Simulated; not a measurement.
BaTiO₃ in space group Amm2 (No. 38; Ba on 2a, Ti on 2b, O on 4e, O on 2a), the unnamed program at the PBEsol level (PAW). The conduction-band minimum lies at Γ, with 1 equivalent valley. Second derivatives d²E/dk² of the lowest band at one valley (eV·Å²), along Cartesian directions:

| direction | d²E/dk² |
|---|---|
| [100] | 16.37 |
| [010] | 6.741 |
| [001] | 9.970 |
| [110] | 11.55 |
| [101] | 13.17 |
| [011] | 8.329 |

**Question.** Find the principal effective masses, the density-of-states mass and the conductivity mass.

**Answer.** Off-diagonal terms follow from H_xy = H[110] − (H_xx + H_yy)/2, and m*/mₑ = 7.620 eV·Å² over each eigenvalue: 0.47, 0.76, 1.1. One valley's DOS mass (m₁m₂m₃)^(1/3) = 0.74, conductivity mass 3/(Σ 1/mᵢ) = 0.69 mₑ.

**Question.** What effective density of states Nc follows at 300 K for parabolic valleys?

**Answer.** Nc = 2.509e19 × 1 × (0.74)^(3/2) ≈ 1.6e19 cm⁻³.

This is a known low-temperature phase of the composition, computed here at zero pressure and temperature. The cell was relaxed with PBEsol under the symmetry of its start; whether a distortion lowers the energy is not shown. The run is not spin-polarised. Scalar-relativistic: spin–orbit coupling is off unless named, which matters more the heavier the elements.

Potentials: the earlier of the program's two PAW sets. The files were generated under PBE; for other functionals the program regenerates the frozen cores, and for LDA and PBEsol the local potential too.

Edges and masses are those of Kohn–Sham bands, whose gap is no quasiparticle gap.
